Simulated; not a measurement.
A run. Input:

Input:
```yaml
crystal:
  lattice:
    - [0.0, 3.5282506048, 3.5282506048]
    - [3.5282506048, 0.0, 3.5282506048]
    - [3.5282506048, 3.5282506048, 0.0]
  atoms:
    - { symbol: Te, position: [0.0, 0.0, 0.0] }
    - { symbol: Te, position: [0.25, 0.25, 0.25] }
kpoints:
  mp_grid: { grid: [18, 18, 18] }
hamiltonian:
  xc: pbesol
  pseudopotentials: { paw: { folder: ./paw }, kind: paw }
scf:
  occupations: { method: fermi_dirac, width: 0.1 }
elastic: { mode: relaxed_ion, stencil: two_point, amplitude: 0.005, f_tol: 0.0005 }
```

Output (shortened):

```
Pseudopotential: Te, paw, valence charge 16
Functional definition: PBEsol
Crystal: 2 atoms, lattice volume = 87.843 Å³
Basis set: ecut = 420 eV, 1759 PW (Γ), exchange–correlation on 72×72×72 points (8 copies of the dense FFT grid, shifted against one another)
Bands: 20, of which v1, the nominal top of the filled ones, is band 16 counted from 1 (15 counted from 0)
Symmetry: 48 space group operations
Space group: Fd-3m (ITA 227), of the structure as read, at distance tolerance 4.4e-5 Å
k-points: 195 of 5832
SCF 1 converged in 9 iterations: F = -13802.225395 eV  dr2 = 7.12e-16
Crystal: 2 atoms, lattice volume = 87.404 Å³
Basis set: ecut = 420 eV, 1687 PW (Γ), exchange–correlation on 72×72×72 points (8 copies of the dense FFT grid, shifted against one another)
Symmetry: 16 space group operations
k-points: 480 of 5832
SCF 2 converged in 7 iterations: F = -13802.225094 eV  dr2 = 2.94e-14
Crystal: 2 atoms, lattice volume = 88.282 Å³
Basis set: ecut = 420 eV, 1775 PW (Γ), exchange–correlation on 72×72×72 points (8 copies of the dense FFT grid, shifted against one another)
SCF 3 converged in 6 iterations: F = -13802.225400 eV  dr2 = 4.84e-15
Crystal: 2 atoms, lattice volume = 87.843 Å³
Basis set: ecut = 420 eV, 1723 PW (Γ), exchange–correlation on 72×72×72 points (8 copies of the dense FFT grid, shifted against one another)
Symmetry: 8 space group operations
k-points: 865 of 5832
SCF 4 converged in 9 iterations: F = -13802.225449 eV  dr2 = 6.69e-14
relax step   1: F+E_penalty+E_count = -13802.22544893 eV  Δ(F+E_penalty+E_count) = +0.000e0 eV  max|allowed force component| = 3.071e-2 eV/Å  Δτ_max = 0.0000 Å  (9 SCF iters, accepted)
Crystal: 2 atoms, lattice volume = 87.843 Å³
SCF 5 converged in 8 iterations: F = -13802.226027 eV  dr2 = 3.41e-14
relax step   2: F+E_penalty+E_count = -13802.22602716 eV  Δ(F+E_penalty+E_count) = -5.782e-4 eV  max|allowed force component| = 8.114e-2 eV/Å  Δτ_max = 0.0052 Å  (8 SCF iters, accepted)
Crystal: 2 atoms, lattice volume = 87.843 Å³
SCF 6 converged in 9 iterations: F = -13802.230040 eV  dr2 = 3.10e-14
relax step   3: F+E_penalty+E_count = -13802.23003970 eV  Δ(F+E_penalty+E_count) = -4.013e-3 eV  max|allowed force component| = 2.119e-1 eV/Å  Δτ_max = 0.0137 Å  (9 SCF iters, accepted)
Crystal: 2 atoms, lattice volume = 87.843 Å³
SCF 7 converged in 10 iterations: F = -13802.256310 eV  dr2 = 7.05e-15
relax step   4: F+E_penalty+E_count = -13802.25630980 eV  Δ(F+E_penalty+E_count) = -2.627e-2 eV  max|allowed force component| = 5.095e-1 eV/Å  Δτ_max = 0.0357 Å  (10 SCF iters, accepted)
Crystal: 2 atoms, lattice volume = 87.843 Å³
SCF 8 converged in 9 iterations: F = -13802.371732 eV  dr2 = 7.85e-14
relax step   5: F+E_penalty+E_count = -13802.37173245 eV  Δ(F+E_penalty+E_count) = -1.154e-1 eV  max|allowed force component| = 6.580e-1 eV/Å  Δτ_max = 0.0865 Å  (9 SCF iters, accepted)
Crystal: 2 atoms, lattice volume = 87.843 Å³
SCF 9 converged in 10 iterations: F = -13802.349128 eV  dr2 = 1.99e-14
relax step   6: F+E_penalty+E_count = -13802.34912756 eV  Δ(F+E_penalty+E_count) = +2.260e-2 eV  max|allowed force component| = 8.231e-1 eV/Å  Δτ_max = 0.1950 Å  (10 SCF iters, rejected (line search))
Crystal: 2 atoms, lattice volume = 87.843 Å³
SCF 10 converged in 9 iterations: F = -13802.437397 eV  dr2 = 6.38e-14
relax step   7: F+E_penalty+E_count = -13802.43739711 eV  Δ(F+E_penalty+E_count) = -6.566e-2 eV  max|allowed force component| = 4.252e-2 eV/Å  Δτ_max = 0.0866 Å  (9 SCF iters, accepted)
Crystal: 2 atoms, lattice volume = 87.843 Å³
SCF 11 converged in 8 iterations: F = -13802.437600 eV  dr2 = 1.58e-15
relax step   8: F+E_penalty+E_count = -13802.43759978 eV  Δ(F+E_penalty+E_count) = -2.027e-4 eV  max|allowed force component| = 8.712e-3 eV/Å  Δτ_max = 0.0060 Å  (8 SCF iters, accepted)
Crystal: 2 atoms, lattice volume = 87.843 Å³
SCF 12 converged in 7 iterations: F = -13802.437606 eV  dr2 = 9.71e-15
relax step   9: F+E_penalty+E_count = -13802.43760637 eV  Δ(F+E_penalty+E_count) = -6.586e-6 eV  max|allowed force component| = 4.400e-3 eV/Å  Δτ_max = 0.0015 Å  (7 SCF iters, accepted)
Crystal: 2 atoms, lattice volume = 87.843 Å³
SCF 13 converged in 6 iterations: F = -13802.437609 eV  dr2 = 4.64e-14
relax step  10: F+E_penalty+E_count = -13802.43760862 eV  Δ(F+E_penalty+E_count) = -2.258e-6 eV  max|allowed force component| = 1.862e-6 eV/Å  Δτ_max = 0.0005 Å  (6 SCF iters, accepted)
Crystal: 2 atoms, lattice volume = 87.843 Å³
SCF 14 converged in 2 iterations: F = -13802.437609 eV  dr2 = 2.12e-14
Crystal: 2 atoms, lattice volume = 87.843 Å³
SCF 15 converged in 9 iterations: F = -13802.225449 eV  dr2 = 6.83e-14
relax step   1: F+E_penalty+E_count = -13802.22544893 eV  Δ(F+E_penalty+E_count) = +0.000e0 eV  max|allowed force component| = 3.071e-2 eV/Å  Δτ_max = 0.0000 Å  (9 SCF iters, accepted)
Crystal: 2 atoms, lattice volume = 87.843 Å³
SCF 16 converged in 8 iterations: F = -13802.226027 eV  dr2 = 3.38e-14
relax step   2: F+E_penalty+E_count = -13802.22602716 eV  Δ(F+E_penalty+E_count) = -5.782e-4 eV  max|allowed force component| = 8.114e-2 eV/Å  Δτ_max = 0.0052 Å  (8 SCF iters, accepted)
Crystal: 2 atoms, lattice volume = 87.843 Å³
SCF 17 converged in 9 iterations: F = -13802.230040 eV  dr2 = 3.11e-14
relax step   3: F+E_penalty+E_count = -13802.23003970 eV  Δ(F+E_penalty+E_count) = -4.013e-3 eV  max|allowed force component| = 2.119e-1 eV/Å  Δτ_max = 0.0137 Å  (9 SCF iters, accepted)
Crystal: 2 atoms, lattice volume = 87.843 Å³
SCF 18 converged in 10 iterations: F = -13802.256310 eV  dr2 = 6.91e-15
relax step   4: F+E_penalty+E_count = -13802.25630979 eV  Δ(F+E_penalty+E_count) = -2.627e-2 eV  max|allowed force component| = 5.095e-1 eV/Å  Δτ_max = 0.0357 Å  (10 SCF iters, accepted)
Crystal: 2 atoms, lattice volume = 87.843 Å³
SCF 19 converged in 9 iterations: F = -13802.371732 eV  dr2 = 7.99e-14
relax step   5: F+E_penalty+E_count = -13802.37173244 eV  Δ(F+E_penalty+E_count) = -1.154e-1 eV  max|allowed force component| = 6.580e-1 eV/Å  Δτ_max = 0.0865 Å  (9 SCF iters, accepted)
Crystal: 2 atoms, lattice volume = 87.843 Å³
SCF 20 converged in 10 iterations: F = -13802.349128 eV  dr2 = 1.98e-14
relax step   6: F+E_penalty+E_count = -13802.34912758 eV  Δ(F+E_penalty+E_count) = +2.260e-2 eV  max|allowed force component| = 8.231e-1 eV/Å  Δτ_max = 0.1950 Å  (10 SCF iters, rejected (line search))
Crystal: 2 atoms, lattice volume = 87.843 Å³
SCF 21 converged in 9 iterations: F = -13802.437397 eV  dr2 = 6.38e-14
relax step   7: F+E_penalty+E_count = -13802.43739711 eV  Δ(F+E_penalty+E_count) = -6.566e-2 eV  max|allowed force component| = 4.252e-2 eV/Å  Δτ_max = 0.0866 Å  (9 SCF iters, accepted)
Crystal: 2 atoms, lattice volume = 87.843 Å³
SCF 22 converged in 8 iterations: F = -13802.437600 eV  dr2 = 1.34e-15
relax step   8: F+E_penalty+E_count = -13802.43759978 eV  Δ(F+E_penalty+E_count) = -2.027e-4 eV  max|allowed force component| = 8.712e-3 eV/Å  Δτ_max = 0.0060 Å  (8 SCF iters, accepted)
Crystal: 2 atoms, lattice volume = 87.843 Å³
SCF 23 converged in 7 iterations: F = -13802.437606 eV  dr2 = 9.75e-15
relax step   9: F+E_penalty+E_count = -13802.43760637 eV  Δ(F+E_penalty+E_count) = -6.586e-6 eV  max|allowed force component| = 4.400e-3 eV/Å  Δτ_max = 0.0015 Å  (7 SCF iters, accepted)
Crystal: 2 atoms, lattice volume = 87.843 Å³
SCF 24 converged in 6 iterations: F = -13802.437609 eV  dr2 = 4.65e-14
relax step  10: F+E_penalty+E_count = -13802.43760862 eV  Δ(F+E_penalty+E_count) = -2.258e-6 eV  max|allowed force component| = 1.864e-6 eV/Å  Δτ_max = 0.0005 Å  (6 SCF iters, accepted)
Crystal: 2 atoms, lattice volume = 87.843 Å³
SCF 25 converged in 2 iterations: F = -13802.437609 eV  dr2 = 2.12e-14
2 of the elastic batch's strained cells closed on another state than the unstrained crystal's, so that the constants are between two states. The farthest is the member of strain η4, δ = -5.0e-3: the two states' filled orbitals part by 0.651, averaged over the …
WARN: C44 and the rest of its column (C14 to C64, from strain 23), every constant that the crystal's symmetry builds from them, which can be the whole tensor …
SCF converged after 9 iterations
Free energy (F): -13802.225395 eV
Harris-Foulkes:  -13802.225395 eV  (|F-HF|=3.64e-12)
Internal energy: -13802.160349 eV  (E = F + TS)
E sigma→0 (E₀):  -13802.192872 eV
Entropy (-TS):   -0.065046 eV (-32.523 meV/atom)
Fermi energy:    5.782231 eV
--- Per-component energies (eV) ---
  E_band       = -628.561746
  E_kinetic    = 343.282505
  E_local      = -3963.061026  (includes V_loc(G=0)·N_el)
  E_nonlocal   = 133.251568
  E_hartree    = 1921.477180
  E_xc         = -242.827489
  E_vxc        = -203.148439  (∫ρ·V_xc dr)
  E_paw        = -9180.974916  (= ΣΔE_a)
  E_vpaw       = -781.840884  (= ΣTr[D̂ρ^β])
  E_aug_tail   = 0.000169  (compensation charges beyond the density's cutoff)
  E_ewald      = -2814.057963
  E_core_change = 0.749622  (= ΣΔE_core)
  E_smearing   = -0.065046  (= −TS)
  E_closure    =  0.000000  (closes the sum)
  Σ components = -13802.225395   (vs F -13802.225395, Δ=0.00e0)
--- Forces (eV/Å), atoms counted from 1 ---
  atom   1  Te     0.00000000     0.00000000     0.00000000
  atom   2  Te     0.00000000     0.00000000     0.00000000
  max |Σ_I F_I| component: 9.25e-17 eV/Å
--- Stress (GPa, compression-positive) ---
        0.055322       0.000000       0.000000
        0.000000       0.055322       0.000000
        0.000000       0.000000       0.055322
  P = ⅓ Tr σ = 0.0553 GPa (0.553 kbar)
--- Band table (eV; the first three rows and the last of 195) ---
  k-point 0: bands = ["-31.5458", "-31.5458", "-31.5458", "-31.5316", "-31.5316", "-31.4968", "-31.4968", "-31.4896", "-31.4896", "-31.4896", "-7.4497", "-2.8113", "2.6685", "2.6685", "2.6685", "5.0525", "5.0525", "5.0525", "9.2777", "11.7476"]
  k-point 1: bands = ["-31.5460", "-31.5460", "-31.5456", "-31.5313", "-31.5313", "-31.4972", "-31.4972", "-31.4897", "-31.4893", "-31.4893", "-7.4319", "-2.8622", "2.6420", "2.6420", "2.6636", "5.0894", "5.0925", "5.0925", "9.3671", "11.6499"]
  k-point 2: bands = ["-31.5466", "-31.5466", "-31.5451", "-31.5305", "-31.5305", "-31.4981", "-31.4981", "-31.4903", "-31.4885", "-31.4885", "-7.3790", "-3.0074", "2.5702", "2.5702", "2.6420", "5.2026", "5.2026", "5.2102", "9.6159", "11.4594"]
  k-point 194: bands = ["-31.5543", "-31.5543", "-31.5222", "-31.5222", "-31.5144", "-31.5144", "-31.5098", "-31.5098", "-31.4804", "-31.4804", "-5.6596", "-5.6596", "1.1941", "1.1941", "4.7788", "4.7788", "7.1200", "7.1200", "10.6677", "10.6677"]
--- Elastic constants: 2 strain directions × 2 members + reference (group order 48) ---
  dense FFT box of the reference and of every strained cell: 36×36×36
  strains applied: 11, 23; error gains: componentwise 1.00 (the most a stress slope's error grows in a printed constant), spectral 1.73 (1 for all six strains …
  C = ∂σ_k/∂η_j (tension-positive GPa; Voigt order 11 22 33 23 13 12):
        21.901     34.665     34.665      0.000      0.000      0.000
        34.665     21.901     34.665      0.000      0.000      0.000
        34.665     34.665     21.901      0.000      0.000      0.000
         0.000      0.000      0.000    -50.569      0.000      0.000
         0.000      0.000      0.000      0.000    -50.569      0.000
         0.000      0.000      0.000      0.000      0.000    -50.569
  reference stress σ⁰ (GPa):     -0.055     -0.055     -0.055      0.000      0.000      0.000
  moduli (Voigt/Reuss/Hill, GPa): K = 30.41/30.41/30.41   G = -32.89/-13.42/-23.15   E = -93.09   ν = 1.010
  mechanically stable: NO (min eigenvalue of sym C = -50.57 GPa)
  harmonic check of the ions' relaxations: strain 23: 1 of 1 pair far from harmonic (see the warning)
  the stresses are not corrected for the forces that the relaxations left standing (`elastic.f_tol`)
  strain η (Voigt 11):  stress-route row diagonal C_11 = 21.90 GPa, energy-path curvature d²(F+E_count+ΔE)/dδ²/Ω₀ = 21.90 GPa
         δ    σ_11 (GPa)             F (eV)   n_scf  n_hpsi   n_pw
    -5.000e-3      -0.1648      -13802.2250937       7  194333   1735   relax 0 steps, max|allowed force component| 2.22e-16 eV/Å
     5.000e-3       0.0542      -13802.2253996       6  167576   1775   relax 0 steps, max|allowed force component| 2.08e-16 eV/Å
  strain η (Voigt 23):  stress-route row diagonal C_44 = -50.57 GPa, energy-path curvature d²(F+E_count+ΔE)/dδ²/Ω₀ = -30964.26 GPa
         δ    σ_23 (GPa)             F (eV)   n_scf  n_hpsi   n_pw
    -5.000e-3       0.2528      -13802.4376086       2  181835   1745   relax 10 steps, max|allowed force component| 1.86e-6 eV/Å
     5.000e-3      -0.2528      -13802.4376086       2  182201   1745   relax 10 steps, max|allowed force component| 1.86e-6 eV/Å
```

Cost: very roughly 40 core-minutes on shared cores.

The start of the workflow was typed in or built on a structure type; neither database checked (COD, Materials Project) lists it. It is not the phase usual at ambient conditions (space group No. 152). The cell was relaxed with PBEsol under the symmetry of its start; whether a distortion lowers the energy is not shown. Spin–orbit coupling is left out wherever it is not named.

Potentials: the earlier of the program's two PAW sets. The files were generated under PBE; for other functionals the program regenerates the frozen cores, and for LDA and PBEsol the local potential too.

The program is a plane-wave DFT code.
